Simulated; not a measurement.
A plane-wave DFT run (scalar-relativistic PAW potentials unless the input names others): input and command.

```yaml
crystal:
  lattice:
    - [-3.4590004872, 4.802126857, 3.4285235904]
    - [3.4590004872, -4.802126857, 3.4285235904]
    - [3.4590004872, 4.802126857, -3.4285235904]
  atoms:
    - { symbol: Pb, position: [0.25, 0.75, 0.5] }
    - { symbol: Pb, position: [0.75, 0.25, 0.5] }
    - { symbol: S, position: [0.1343276856, 0.6974693474, 0.831797033] }
    - { symbol: S, position: [0.3656723144, 0.1974693474, 0.5631416618] }
    - { symbol: S, position: [0.6343276856, 0.8025306526, 0.4368583382] }
    - { symbol: S, position: [0.8656723144, 0.3025306526, 0.168202967] }
basis:
  ecutwfc: "400 K"
kpoints:
  mp_grid: { grid: [6, 6, 6] }
hamiltonian:
  xc: pbe
scf:
  occupations: { method: gaussian, width: 0.02 }
  max_iter: 60
output:
  forces: true
  eigenvalues: true
  stress: true
```

```bash
dft run input.yaml --threads 1 --pin off --max-ram 2560MiB --backend cpu --events-out ev --progress --plain --runs-dir out
```

Q: Will this input run?

A: The program refuses it, because of a cutoff in the wrong unit (basis.ecutwfc: 420 → "400 K"). With the sound run's settings it is accepted.

Abridged log:
```
Error: inconsistent input (basis.ecutwfc, kpoints): the smallest per-k basis holds n_pw = 0 plane waves (k-point 1, counted from 0 among those solved) but the deck needs at least 27 band(s) per channel, and no run solves more bands than the smallest per-k basis has plane waves; raise basis.ecutwfc until the smallest per-k basis, which caps the automatic band count, holds at least 27 plane waves
```